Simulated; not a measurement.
With DFT-PBE with PAW potentials, PbS in the orthorhombic phase (Cmcm; Pb on 4c, S on 4c) relaxes to a = 4.194 Å, b = 12.230 Å, c = 4.296 Å. Against the elements it lies at -0.51 eV/atom, with no fitted shifts.

It is gapped at this level: 1.15 eV (indirect). Electrons at the band edge weigh 0.10, 1.4, 3.0 mₑ (principal values). The hole mass is 0.15, 0.17, 1.6 mₑ (principal values).

The workflow started from a Materials Project entry (that database holds measured and hypothetical structures alike); the Crystallography Open Database copy checked does not list it. It is not the phase usual at ambient conditions (space group No. 225). The cell was relaxed with PBE under the symmetry of its start; whether a distortion lowers the energy is not shown. A crystal of weakly bound layers computed without a dispersion correction: the cell and the soft elastic constants depend strongly on that. The references are the lowest solids computed at this level, not always the standard phases. Spin–orbit coupling is left out wherever it is not named.

Potentials: the later of the program's two PAW sets.
